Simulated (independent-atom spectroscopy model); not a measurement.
## HfGa: electron backscattering and penetration

Material: HfGa, density 11.335 g/cm³ (from a DFT-relaxed cell). Monte Carlo simulation with 6000 electron tracks, free-atom Dirac elastic cross sections and the Joy-Luo stopping power; no straggling, secondaries or channelling.

Beam tilt 30° from the normal.

| beam (keV) | backscatter coefficient | mean exit energy / beam energy | depth holding 99 % of tracks (nm) | median deposition depth (nm) | radius holding 90 % of exits (nm) |
| --- | --- | --- | --- | --- | --- |
| 5 | 0.44 | 0.74 | 100 | 28 | 52 |
| 20 | 0.48 | 0.77 | 840 | 240 | 450 |
| 50 | 0.49 | 0.77 | 3700 | 1000 | 2000 |

Run: 2.2 s of CPU time on 1 thread of Intel(R) Xeon(R) Processor @ 2.60GHz (shared host), peak memory 0.87 GiB.
